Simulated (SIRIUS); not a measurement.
Band structure of Pt (Fm-3m, 1 atom in the cell; from Materials Project mp-126, lattice scaled a little).

```
CELL_PARAMETERS angstrom
      0.00000     1.96053     1.96053
      1.96053     0.00000     1.96053
      1.96053     1.96053     0.00000
ATOMIC_POSITIONS crystal
  Pt 0.00000 0.00000 0.00000
```

Level of theory: PBE, GBRV PBE ultrasoft pseudopotentials (plane waves; SIRIUS 7.12.0).

Settings: parameters.ngridk = 19 19 19; parameters.xc_functionals = [XC_GGA_X_PBE, XC_GGA_C_PBE]; parameters.gk_cutoff = 6.325 1/bohr; parameters.pw_cutoff = 14.143 1/bohr; parameters.smearing = fermi_dirac; parameters.smearing_width = 0.00367493 Ha; potentials = GBRV PBE ultrasoft pseudopotentials; parameters.electronic_structure_method = pseudopotential; parameters.num_bands = 12; parameters.num_mag_dims = 0; parameters.num_dft_iter = 100; parameters.energy_tol = 1e-07 Ha; parameters.density_tol = 1e-06; mixer.type = anderson.

Spin-orbit coupling is left out, which matters for bands and gaps with elements this heavy. The structure comes from a collection of computed structures, made at another level of theory; the collection holds predicted forms beside known ones. Its lattice was then scaled.

Points are given in units of this cell's reciprocal vectors. Levels in eV from the Fermi level, bands 5 to 11:
```
point                     5      6      7      8      9     10     11
--------------------  -----  -----  -----  -----  -----  -----  -----
Γ (0 0 0)             -3.80  -3.80  -3.80  -1.64  -1.64  14.64  19.59
X (0.5 0 0.5)         -6.63   0.00   0.49   0.49   1.78   8.88  11.41
W (0.5 0.25 0.75)     -4.57  -4.57  -2.01   0.49   7.13   8.29   8.29
K (0.375 0.375 0.75)  -5.48  -2.87  -1.33  -0.18   5.75   6.74  10.12
L (0.5 0.5 0.5)       -3.86  -3.86  -0.48   0.04   0.04   5.85  14.21
U (0.625 0.25 0.625)  -5.48  -2.87  -1.33  -0.18   5.75   6.74  10.12
```

3 bands cross the Fermi level along this path, so the cell has no gap at this level.

The Fermi level comes from the SCF mesh, which can miss band crossings, so its place against them is uncertain.
